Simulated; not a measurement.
Consider the following.

ScRu:
Space group Pm-3m (No. 221); a = b = c = 3.211 Å, α = β = γ = 90.00°

```
atom  site  symmetry       x       y       z
----  ----  --------  ------  ------  ------
Sc      1b      m-3m  0.5000  0.5000  0.5000
Ru      1a      m-3m  0.0000  0.0000  0.0000
```

This is the PBE-relaxed structure.

Question: All from the unnamed program at the PBE level (PAW), unless another level is named. Give the formation energy from the elements (no fitted shifts).

Answer: -0.51 eV/atom.

Question: Next, the density of states at the Fermi level?

Answer: 0.93 states/eV per atom (mean over ±0.08 eV).

The first step of the workflow began from a Materials Project structure, measured or hypothetical; the Crystallography Open Database files this formula in space group No. 221, but the cells were not matched. Its standing as an ambient phase is unchecked. The PBE relaxation kept the symmetry of its start; its stability against distortions is not shown here. No spin polarisation was allowed. The references are the lowest solids computed at this level, not always the standard phases. Spin–orbit coupling is left out wherever it is not named.

Potentials: the later of the program's two PAW sets.
